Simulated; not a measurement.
An input:

Input:
```yaml
crystal:
  lattice:
    - [2.7400001704, 0.0, 0.0]
    - [-1.3700000852, 2.372909754, 0.0]
    - [0.0, 0.0, 4.39496]
  atoms:
    - { symbol: Tc, position: [0.3333333333, 0.6666666667, 0.75] }
    - { symbol: Tc, position: [0.6666666667, 0.3333333333, 0.25] }
kpoints:
  mp_grid: { grid: [14, 14, 8] }
hamiltonian:
  xc: r2scan
  dispersion: d4
  pseudopotentials: { paw: { folder: ./paw }, kind: paw }
scf:
  occupations: { method: gaussian, width: 0.1 }
relax:
  f_tol: 0.02
  max_steps: 150
  cell: {}
output: { eigenvalues: true }
```

Task: How many symmetry operations and irreducible k-points will the run report?

Result: 24 operations, 120 of 1568 k-points.

Task: With a cutoff of 500 eV, how many plane waves at Γ?

Result: 713.

It took very roughly 30 core-seconds on shared server cores.

Space group P6_3/mmc (hcp (Mg type)). The cell was relaxed with r²SCAN+D4 under the symmetry of its start. The run is not spin-polarised. The pairwise dispersion correction was not fitted to metals.

Potentials: the earlier of the program's two PAW sets. The files were generated under PBE; for other functionals the program regenerates the frozen cores, and for LDA and PBEsol the local potential too.

The program is a plane-wave DFT code.
